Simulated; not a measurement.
### Question
Se in space group R-3 (No. 148; Se on 18f) is relaxed with the unnamed program at the PBEsol level (PAW). What lattice parameters of the conventional cell result?

### Answer
a = 10.701 Å, c = 4.573 Å.

### Question
Give the free coordinates with the occupied sites.

### Answer
In one choice of origin and axes:

```csv
atom,site,symmetry,x,y,z
Se,18f,1,0.0410,0.2172,0.1260
```

### Question
Is it a metal or does it have a gap at this level?

### Answer
A gap of 0.86 eV, indirect.

The first step of the workflow began from a Materials Project structure, measured or hypothetical; the Crystallography Open Database files this formula in space group No. 148, but the cells were not matched. It is not the phase usual at ambient conditions (space group No. 152). Symmetry was held in the PBEsol relaxation; whether a distortion lowers the energy is not shown. A crystal of weakly bound molecules computed without a dispersion correction: the cell and the soft elastic constants depend strongly on that. Spin–orbit coupling is left out wherever it is not named.

Potentials: the later of the program's two PAW sets.
